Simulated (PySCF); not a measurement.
A molecule has these computed properties:

- mean static polarisability (B3LYP/def2-TZVPD, PySCF; gas phase, geometry PBE-D3(BJ)/def2-TZVP) = 33.0 bohr³
- highest occupied level (CAM-B3LYP/def2-TZVPD, PySCF; gas phase, geometry B3LYP-D3(BJ)/def2-TZVP) = -17.34 eV
- mean static polarisability (PBE/def2-TZVPD, PySCF; gas phase, geometry B3LYP-D3(BJ)/def2-TZVP) = 33.3 bohr³
- orbital gap (B3LYP/def2-TZVPD, PySCF; gas phase, geometry PBE-D3(BJ)/def2-TZVP) = 5.92 eV
- orbital gap (CAM-B3LYP/def2-TZVPD, PySCF; gas phase, geometry B3LYP-D3(BJ)/def2-TZVP) = 8.91 eV
- highest occupied level (PBE/def2-TZVPD, PySCF; gas phase, geometry B3LYP-D3(BJ)/def2-TZVP) = -14.63 eV
- highest occupied level (ωB97X/def2-TZVPD, PySCF; gas phase, geometry B3LYP-D3(BJ)/def2-TZVP) = -18.39 eV
- orbital gap (PBE/def2-TZVPD, PySCF; gas phase, geometry B3LYP-D3(BJ)/def2-TZVP) = 4.18 eV
- highest occupied level (B3LYP/def2-TZVPD, PySCF; gas phase, geometry PBE-D3(BJ)/def2-TZVP) = -15.69 eV

Question: To which candidate do these values belong?
A) H2ClSi⁺ (singlet cation, SMILES [SiH2+]Cl)
B) HCl2FSi (SMILES F[SiH](Cl)Cl)
C) ClI (SMILES ClI)
D) H6NSi2⁺ (singlet cation, SMILES [SiH2+]N[SiH3])

Answer: A, H2ClSi⁺ (SMILES [SiH2+]Cl). The others differ: HCl2FSi (SMILES F[SiH](Cl)Cl) has highest occupied level -9.40 eV (B3LYP/def2-TZVPD, PySCF; gas phase, geometry ωB97X-D3(BJ)/def2-SVP) and mean static polarisability 52.5 bohr³ (B3LYP/def2-TZVPD, PySCF; gas phase, geometry ωB97X-D3(BJ)/def2-SVP); H6NSi2⁺ (SMILES [SiH2+]N[SiH3]) has highest occupied level -12.60 eV (PBE/def2-TZVPD, PySCF; gas phase, geometry TPSSh-D3(BJ)/def2-SVP) and highest occupied level -16.18 eV (ωB97X/def2-TZVPD, PySCF; gas phase, geometry TPSSh-D3(BJ)/def2-SVP); ClI (SMILES ClI) has highest occupied level -6.68 eV (PBE/def2-TZVPD, PySCF) and orbital gap 2.13 eV (PBE/def2-TZVPD, PySCF).
